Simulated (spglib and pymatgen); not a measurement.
Film: CaB6, Pm-3m (No. 221), a = b = c = 4.1384 Å, α = β = γ = 90.00°.

Substrate: CaF2, Fm-3m (No. 225), a = b = c = 5.5160 Å, α = β = γ = 90.00°; face (001).

Task: How well do low-index faces of CaB6 match CaF2 (001)? Give a small common cell within about 3 % in length and 1 % in angle.

Result: This is not unique; one that fits is lattice matching after Zur and McGill, cells up to 250 Å², about 3 % in length and 1 % in angle, strain as put on the film; geometry alone, chemistry at the interface ignored.

```tsv
film face	film meshes	substrate meshes	area (Å²)	side 1 (Å)	side 2 (Å)	angle (°)	strain 1 (%)	strain 2 (%)
(001)	8	9	136.9	11.70	11.70	90.0	-0.0	-0.0
(110)	none	–	–	–	–	–	–	–
(111)	none	–	–	–	–	–	–	–
(211)	none	–	–	–	–	–	–	–
```

CaF2: Structure: Materials Project mp-2741, relaxed with DFT.

The structure is the DFT-relaxed one (GGA, GGA+U or r2SCAN) of Materials Project entry mp-865. Worked out with spglib and pymatgen to 0.01 Å.
